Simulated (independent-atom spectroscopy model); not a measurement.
Simulated ion backscattering from a thin film (Rutherford cross sections with L'Ecuyer screening, mean atomic weights, no energy loss or resonances); ideal resolution, and atoms about as light as the ion give no peak. Conditions: 2 MeV ⁷Li ions, scattering angle 165°.

Question: Which composition gives this spectrum?

| energy (keV) | relative intensity |
| --- | --- |
| 95 | 0.10 |
| 1681 | 23.8 |
| 1733 | 100.0 |

In this model the signal per atom, relative to the largest, is 0.00149 for the peak at 95, 0.715 for the peak at 1681, 1.00 for the peak at 1733.

A. TbB₄Ir₄
B. TbB₂Ir₂
C. Tb₂B₂Ir
D. TbB₂Ir₃

Answer: D. Assignments: 95 B, 1681 Tb, 1733 Ir. Intensity over signal per atom gives B 0.10/0.00149 ≈ 67, Tb 23.8/0.715 ≈ 33, Ir 100.0/1.00 ≈ 100, in the ratio 2 : 1 : 3.
